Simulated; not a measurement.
Input:

Input:
```yaml
crystal:
  lattice:
    - [3.6312582484, 0.0, 0.0]
    - [-1.8156291242, 3.1447618908, 0.0]
    - [0.0, 0.0, 11.4218385309]
  atoms:
    - { symbol: Sn, position: [0.3333333333, 0.6666666667, 0.6251104236] }
    - { symbol: Sn, position: [0.6666666667, 0.3333333333, 0.1251104236] }
    - { symbol: S, position: [0.6666666667, 0.3333333333, 0.7534444649] }
    - { symbol: S, position: [0.3333333333, 0.6666666667, 0.2534444649] }
    - { symbol: S, position: [0.0, 0.0, 0.9964451114] }
    - { symbol: S, position: [0.0, 0.0, 0.4964451114] }
kpoints:
  mp_grid: { grid: [9, 9, 3] }
hamiltonian:
  xc: lda
  pseudopotentials: { kind: paw }
scf:
  occupations: { method: fixed }
dielectric: {}
```

Output (shortened):

```
Pseudopotential: Sn, paw, valence charge 14
Pseudopotential: S, paw, valence charge 6
Functional definition: SPW92
Crystal: 6 atoms, lattice volume = 130.431 Å³
Basis set: ecut = 420 eV, 2499 PW (Γ), exchange–correlation on 50×50×160 points (8 copies of the dense FFT grid, shifted against one another)
Bands: 32, of which v1, the nominal top of the filled ones, is band 26 counted from 1 (25 counted from 0)
Symmetry: 12 space group operations
k-points: 70 of 243 (irreducible under 2 space group operations, time reversal used)
SCF iter   1: F=—  HF=-15239.625625 eV  |F-HF|=—  |Δ(HF+E_count)|=         —  Δρ=8.09e-3  dr2=8.87e-2  ethr=1.77e-3  ⟨swp⟩=4.8  Hψ=8792  notcnv=0  defer=279
preconditioner: auto → Resta (q_TF=auto, 2.341 Å⁻¹)
SCF iter   2: F=—  HF=-15239.601825 eV  |F-HF|=—  |Δ(HF+E_count)|=   2.38e-2  Δρ=3.53e-3  dr2=1.09e-2  ethr=1.71e-4  ⟨swp⟩=2.4  Hψ=3222  notcnv=0  defer=280
SCF iter   3: F=—  HF=-15239.598672 eV  |F-HF|=—  |Δ(HF+E_count)|=   3.15e-3  Δρ=7.69e-4  dr2=5.97e-4  ethr=2.10e-5  ⟨swp⟩=2.0  Hψ=4071  notcnv=0  defer=280
SCF iter   4: F=—  HF=-15239.598558 eV  |F-HF|=—  |Δ(HF+E_count)|=   1.14e-4  Δρ=1.86e-4  dr2=4.41e-5  ethr=1.15e-6  ⟨swp⟩=3.0  Hψ=4245  notcnv=0  defer=280
SCF iter   5: F=—  HF=-15239.598551 eV  |F-HF|=—  |Δ(HF+E_count)|=   6.84e-6  Δρ=4.14e-5  dr2=2.69e-6  ethr=8.49e-8  ⟨swp⟩=2.1  Hψ=3585  notcnv=0  defer=240
SCF iter   6: F=—  HF=-15239.598553 eV  |F-HF|=—  |Δ(HF+E_count)|=   2.07e-6  Δρ=9.15e-6  dr2=1.63e-7  ethr=5.18e-9  ⟨swp⟩=2.2  Hψ=3235  notcnv=0  defer=150
SCF iter   7: F=—  HF=-15239.598553 eV  |F-HF|=—  |Δ(HF+E_count)|=   1.43e-8  Δρ=4.31e-6  dr2=4.77e-8  ethr=3.14e-10  ⟨swp⟩=2.5  Hψ=3903  notcnv=0  defer=150
SCF iter   8: F=—  HF=-15239.598553 eV  |F-HF|=—  |Δ(HF+E_count)|=   8.66e-9  Δρ=1.19e-6  dr2=2.54e-9  ethr=9.17e-11  ⟨swp⟩=2.0  Hψ=2793  notcnv=0  defer=150
SCF iter  10: F=-15239.598553 eV  HF=-15239.598553 eV  |F-HF|=5.46e-12  |Δ(HF+E_count)|=  9.09e-12  Δρ=6.59e-8  dr2=8.05e-12  ethr=1.00e-12  ⟨swp⟩=10.2  Hψ=9054  notcnv=0
SCF 1 converged in 10 iterations: F = -15239.598553 eV  dr2 = 8.05e-12
NSCF: frozen V_eff on 6 k-points
DFPT response loops at Γ: preconditioner auto → Resta (q_TF=auto, 2.341 Å⁻¹)  ε∞=8.1 (no band partly filled) …
── the response to a field inside a basis, on 10×10×4 k-points: an SCF that follows is theirs, and a resumed run solves both again ──
Crystal: 6 atoms, lattice volume = 130.431 Å³
Bands: 27, of which v1, the nominal top of the filled ones, is band 26 counted from 1 (25 counted from 0)
k-points: 60 of 400 (irreducible under 4 space group operations, time reversal used)
SCF iter   1: F=—  HF=-15239.566823 eV  |F-HF|=—  |Δ(HF+E_count)|=         —  Δρ=1.48e-4  dr2=8.29e-6  ethr=1.00e-1
preconditioner: auto → Resta (q_TF=auto, 2.341 Å⁻¹)
SCF iter   2: F=—  HF=-15239.566825 eV  |F-HF|=—  |Δ(HF+E_count)|=   1.82e-6  Δρ=8.04e-5  dr2=2.61e-6  ethr=1.60e-8
SCF iter   3: F=-15239.566826 eV  HF=-15239.566826 eV  |F-HF|=1.04e-8  |Δ(HF+E_count)|=   8.70e-7  Δρ=5.71e-6  dr2=4.99e-8  ethr=5.02e-9
SCF 1 converged in 3 iterations: F = -15239.566826 eV  dr2 = 4.99e-8
DFPT response loops at Γ: preconditioner auto → Resta (q_TF=auto, 2.341 Å⁻¹)  ε∞=7.8 (no band partly filled) …
SCF converged after 10 iterations
Free energy (F): -15239.598553 eV
Harris-Foulkes:  -15239.598553 eV  (|F-HF|=5.46e-12)
Internal energy: -15239.598553 eV  (E = F + TS)
E sigma→0 (E₀):  -15239.598553 eV
Fermi energy:    7.001667 eV
--- Per-component energies (eV) ---
  E_band       = -222.425913
  E_kinetic    = 806.637952
  E_local      = -3009.699359  (includes V_loc(G=0)·N_el)
  E_nonlocal   = 66.729147
  E_hartree    = 1604.944109
  E_xc         = -1140.127492
  E_vxc        = -545.425482  (∫ρ·V_xc dr)
  E_paw        = -10276.730440  (= ΣΔE_a)
  E_vpaw       = -750.556397  (= ΣTr[D̂ρ^β])
  E_aug_tail   = 0.000005  (compensation charges beyond the density's cutoff)
  E_ewald      = -3292.815062
  E_core_change = 1.462587  (= ΣΔE_core)
  E_smearing   =  0.000000  (= −TS)
  E_closure    = 0.000000  (closes the sum)
  Σ components = -15239.598553   (vs F -15239.598553, Δ=0.00e0)
  [band-id]    e_kinetic+e_local+e_nonlocal+2·e_hartree+e_vxc+e_vpaw+e_augmentation_tail = -222.425916   (vs E_band -222.425913, Δ=-3.05e-6)
--- Band table (eV; the first three rows and the last of 70) ---
  k-point 0: bands = ["-14.0422", "-14.0422", "-14.0422", "-14.0422", "-13.9902", "-13.9899", "-13.9622", "-13.9622", "-13.9622", "-13.9622", "-7.1323", "-6.8895", "-5.4032", "-4.8795", "0.9409", "2.3066", "4.6939", "6.0431", "6.0431", "6.2126", "6.2126", …
  k-point 1: bands = ["-14.0422", "-14.0422", "-14.0422", "-14.0422", "-13.9901", "-13.9900", "-13.9622", "-13.9622", "-13.9622", "-13.9622", "-7.0809", "-6.9614", "-5.2661", "-5.0067", "1.2125", "1.8612", "5.2764", "6.0737", "6.0737", "6.1523", "6.1523", …
  k-point 2: bands = ["-14.0506", "-14.0506", "-14.0343", "-14.0343", "-13.9841", "-13.9838", "-13.9676", "-13.9676", "-13.9616", "-13.9616", "-6.9892", "-6.7478", "-5.2891", "-4.7799", "0.9978", "2.1309", "4.6918", "5.1470", "5.2957", "5.6546", "5.8536", …
  k-point 69: bands = ["-14.0929", "-14.0928", "-14.0274", "-14.0274", "-13.9837", "-13.9836", "-13.9611", "-13.9610", "-13.9280", "-13.9279", "-5.5343", "-5.4370", "-4.4001", "-4.2673", "0.2082", "0.2675", "2.5760", "2.7052", "3.4357", "3.5790", "4.5000", …
--- Dielectric response (ions clamped): 3 representative field directions + reference, inside a basis on a mesh of 400 k-points (Σ response iterations 18) ---
  ε∞ (high-frequency dielectric tensor):
        9.259505     0.000000     0.000000
        0.000000     9.259505     0.000000
        0.000000     0.000000     7.723237
  Born effective charges Z* (e; rows j = field, columns β = displacement):
    site 0:
         4.88100    0.00000    0.00000
         0.00000    4.88100    0.00000
         0.00000    0.00000    1.99198
    site 1:
         4.88100    0.00000    0.00000
         0.00000    4.88100    0.00000
         0.00000    0.00000    1.99198
    site 2:
        -2.46236    0.00000    0.00000
         0.00000   -2.46236    0.00000
         0.00000    0.00000   -0.96388
    site 3:
        -2.46236    0.00000    0.00000
         0.00000   -2.46236    0.00000
         0.00000    0.00000   -0.96388
    site 4:
        -2.41864    0.00000    0.00000
         0.00000   -2.41864    0.00000
         0.00000    0.00000   -1.02810
    site 5:
        -2.41864    0.00000    0.00000
         0.00000   -2.41864    0.00000
         0.00000    0.00000   -1.02810
  Z* charge neutrality: 1.437e-2 e pre-enforcement
  solved inside a basis spanned on kpoints, on 10×10×4 k-points, its susceptibility summed on 20×20×6: ε∞ is read to err by 3.9e-2, Z* by 3.1e-2 e (field_mesh …
```

Cost: roughly 5 core-minutes on shared cores.

Space group P6_3mc. The workflow started from a Materials Project entry (that database holds measured and hypothetical structures alike); the Crystallography Open Database copy checked does not list it. It is not the phase usual at ambient conditions (space group No. 164). Symmetry was held in the LDA relaxation; its stability against distortions is not shown here. A crystal of weakly bound layers computed without a dispersion correction: the cell and the soft elastic constants depend strongly on that. Scalar-relativistic: spin–orbit coupling is off unless named, which matters more the heavier the elements.

Potentials: the later of the program's two PAW sets.

The program is a plane-wave DFT code.
